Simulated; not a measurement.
Input:

Input:
```yaml
crystal:
  lattice:
    - [0.0, 2.018845494, 2.018845494]
    - [2.018845494, 0.0, 2.018845494]
    - [2.018845494, 2.018845494, 0.0]
  atoms:
    - { symbol: Al, position: [0.5, 0.5, 0.5] }
    - { symbol: N, position: [0.0, 0.0, 0.0] }
kpoints:
  mp_grid: { grid: [12, 12, 12] }
hamiltonian:
  xc: r2scan
  pseudopotentials: { kind: paw }
scf:
  occupations: { method: gaussian, width: 0.01 }
relax:
  f_tol: 0.002
  max_steps: 60
  cell: { stress_tol: 0.03 }
output: { eigenvalues: true }
```

Output (shortened):

```
Pseudopotential: Al, paw, valence charge 3
Pseudopotential: N, paw, valence charge 5
Functional definition: r2SCAN
Crystal: 2 atoms, lattice volume = 16.457 Å³
Basis set: ecut = 500 eV, 411 PW (Γ), exchange–correlation on 96×96×96 points (64 copies of the dense FFT grid, shifted against one another)
Bands: 8, of which v1, the nominal top of the filled ones, is band 4 counted from 1 (3 counted from 0)
Symmetry: 48 space group operations
Space group: Fm-3m (ITA 225), of the structure as read, at distance tolerance 2.5e-5 Å
k-points: 72 of 1728
SCF iter   1: F=—  HF=-928.014831 eV  |F-HF|=—  |Δ(HF+E_count)|=         —  Δρ=7.46e-3  dr2=9.24e-3  dr2_τ=1.68e-1  ethr=1.77e-3  ⟨swp⟩=4.9  Hψ=4166  notcnv=0
preconditioner: auto → none
SCF iter   2: F=—  HF=-928.148093 eV  |F-HF|=—  |Δ(HF+E_count)|=   1.33e-1  Δρ=5.45e-3  dr2=3.01e-3  dr2_τ=9.50e-5  ethr=1.16e-4  ⟨swp⟩=3.0  Hψ=1897  notcnv=0
SCF iter   3: F=—  HF=-928.148624 eV  |F-HF|=—  |Δ(HF+E_count)|=   5.30e-4  Δρ=1.19e-3  dr2=2.44e-4  dr2_τ=9.74e-6  ethr=3.77e-5  ⟨swp⟩=2.5  Hψ=1164  notcnv=0
SCF iter   4: F=—  HF=-928.148641 eV  |F-HF|=—  |Δ(HF+E_count)|=   1.76e-5  Δρ=3.70e-4  dr2=2.47e-5  dr2_τ=3.22e-6  ethr=3.05e-6  ⟨swp⟩=2.1  Hψ=1154  notcnv=0
SCF iter   5: F=—  HF=-928.148641 eV  |F-HF|=—  |Δ(HF+E_count)|=   2.30e-8  Δρ=8.93e-5  dr2=1.42e-6  dr2_τ=2.34e-8  ethr=3.09e-7  ⟨swp⟩=2.3  Hψ=839  notcnv=0
SCF iter   6: F=-928.148641 eV  HF=-928.148641 eV  |F-HF|=2.58e-8  |Δ(HF+E_count)|=   6.13e-8  Δρ=1.84e-5  dr2=6.00e-8  dr2_τ=7.00e-10  ethr=1.25e-9  ⟨swp⟩=2.7  Hψ=2305  notcnv=0
SCF 1 converged in 6 iterations: F = -928.148641 eV  dr2 = 6.00e-8
relax step   1: F+E_penalty+E_count = -928.14864121 eV  Δ(F+E_penalty+E_count) = +0.000e0 eV  max|allowed force component| = 0.0 eV/Å  Δτ_max = 0.0000 Å  P = +0.008 GPa  Ω = 16.457 Å³  (6 SCF iters, dr2 threshold 1.00e-7 eV, accepted)
Crystal: 2 atoms, lattice volume = 16.457 Å³
iter 1 solved again at ethr=6.38e-9 eV; its pass at ethr=3.10e-3 eV (dr2=5.11e-7 eV) is discarded
SCF iter   1: F=—  HF=-928.148641 eV  |F-HF|=—  |Δ(HF+E_count)|=         —  Δρ=1.84e-5  dr2=5.97e-8  dr2_τ=6.92e-10  ethr=6.38e-9  ⟨swp⟩=3.1  Hψ=6036  notcnv=0
preconditioner: auto → none
SCF iter   2: F=—  HF=-928.148641 eV  |F-HF|=—  |Δ(HF+E_count)|=   6.46e-9  Δρ=6.86e-6  dr2=3.41e-9  dr2_τ=2.07e-9  ethr=7.46e-10  ⟨swp⟩=2.4  Hψ=825  notcnv=0
SCF iter   3: F=—  HF=-928.148641 eV  |F-HF|=—  |Δ(HF+E_count)|=   2.20e-9  Δρ=2.98e-6  dr2=8.23e-10  dr2_τ=5.38e-11  ethr=4.26e-11  ⟨swp⟩=2.0  Hψ=852  notcnv=0
SCF iter   4: F=—  HF=-928.148641 eV  |F-HF|=—  |Δ(HF+E_count)|=   1.11e-9  Δρ=8.20e-7  dr2=5.21e-11  dr2_τ=3.19e-12  ethr=1.03e-11  ⟨swp⟩=2.6  Hψ=867  notcnv=0
SCF iter   5: F=-928.148641 eV  HF=-928.148641 eV  |F-HF|=1.25e-12  |Δ(HF+E_count)|=  8.62e-11  Δρ=1.19e-7  dr2=1.06e-12  dr2_τ=6.43e-14  ethr=1.00e-12  ⟨swp⟩=5.1  Hψ=2096  notcnv=0
SCF 2 converged in 5 iterations: F = -928.148641 eV  dr2 = 1.06e-12
relax step   2: F+E_penalty+E_count = -928.14864124 eV  Δ(F+E_penalty+E_count) = -2.281e-8 eV  max|allowed force component| = 0.0 eV/Å  Δτ_max = 0.0000 Å  P = +0.009 GPa  Ω = 16.457 Å³  stress off target by 8.95e-3 GPa  SCF on the basis re-selected at this …
basis re-selected at this cell: Δ(F+E_penalty+E_count) = -2.281e-8 eV, ΔP = +0.001 GPa vs the last step
the relaxation is at rest under the 48 symmetry operations that the run kept from its start: a minimum is not shown …
SCF converged after 5 iterations
Stability not checked: this state was not tested for a lower state beside it, because too few of the mixer's solves of this state at the end of the SCF gave a …
Free energy (F): -928.148641 eV
Harris-Foulkes:  -928.148641 eV  (|F-HF|=1.25e-12)
Internal energy: -928.148641 eV  (E = F + TS)
E sigma→0 (E₀):  -928.148641 eV
Fermi energy:    13.857896 eV
--- Per-component energies (eV) ---
  E_band       = 35.445369
  E_kinetic    = 164.347604
  E_local      = -169.592244  (includes V_loc(G=0)·N_el)
  E_nonlocal   = 53.058261
  E_hartree    = 62.829416
  E_xc         = -100.279487
  E_vxc        = -121.241339  (∫ρ·V_xc dr)
  E_paw        = -602.160273  (= ΣΔE_a)
  E_vpaw       = -23.244717  (= ΣTr[D̂ρ^β])
  E_aug_tail   = 0.000018  (compensation charges beyond the density's cutoff)
  E_vtau       = 6.458953  (kinetic-family band-sum trace: ∫τ·v_τ [+ j·A + Jᵃ·Aᵃ] dr)
  E_ewald      = -336.262264
  E_core_change = -0.089673  (= ΣΔE_core)
  E_smearing   =  0.000000  (= −TS)
  E_closure    = 0.000000  (closes the sum)
  Σ components = -928.148641   (vs F -928.148641, Δ=0.00e0)
  [band-id]    e_kinetic+e_local+e_nonlocal+2·e_hartree+e_vxc+e_vpaw+e_augmentation_tail+e_vtau = 35.445367   (vs E_band 35.445369, Δ=-2.18e-6)
--- Forces (eV/Å), atoms counted from 1 ---
  atom   1  Al     0.00000000     0.00000000     0.00000000
  atom   2  N      0.00000000     0.00000000     0.00000000
  max |Σ_I F_I| component: 0.0 eV/Å
--- Stress (GPa, compression-positive) ---
        0.008951       0.000000       0.000000
        0.000000       0.008951       0.000000
        0.000000       0.000000       0.008951
  P = ⅓ Tr σ = 0.0090 GPa (0.090 kbar)
--- Band table (eV; the first three rows and the last of 72) ---
  k-point 0: bands = ["-7.3321", "11.0968", "11.0968", "11.0968", "17.6272", "24.0313", "24.0313", "24.0313"]
  k-point 1: bands = ["-7.1867", "10.3544", "11.0046", "11.0046", "18.1001", "23.3958", "24.2673", "24.2673"]
  k-point 2: bands = ["-6.7603", "8.6526", "10.7664", "10.7664", "18.8058", "22.7748", "24.6512", "24.6512"]
  k-point 71: bands = ["-2.9622", "5.2596", "5.2596", "7.1434", "20.1881", "22.7952", "22.7952", "24.4576"]
--- Relaxed structure (1 steps of the walk, 1 accepted, 1 SCFs on fresh bases) ---
  F+E_penalty+E_count = -928.14864124 eV   max|allowed force component| = 0.0 eV/Å   (the final SCF, on the basis selected at the relaxed cell)
  cell:  # Å, volume = 16.4566 Å³
    - [0.0, 2.018845494, 2.018845494]
    - [2.018845494, 0.0, 2.018845494]
    - [2.018845494, 2.018845494, 0.0]
  atoms:
    - { symbol: Al, position: [0.5, 0.5, 0.5] }
    - { symbol: N, position: [0.0, 0.0, 0.0] }
```

Cost: about 5 core-seconds (a rough figure) on shared cores.

This is a known high-pressure phase of the composition, computed here at zero pressure and temperature. Symmetry was held in the r²SCAN relaxation; its stability against distortions is not shown here.

Potentials: the later of the program's two PAW sets.

The program is a plane-wave DFT code.
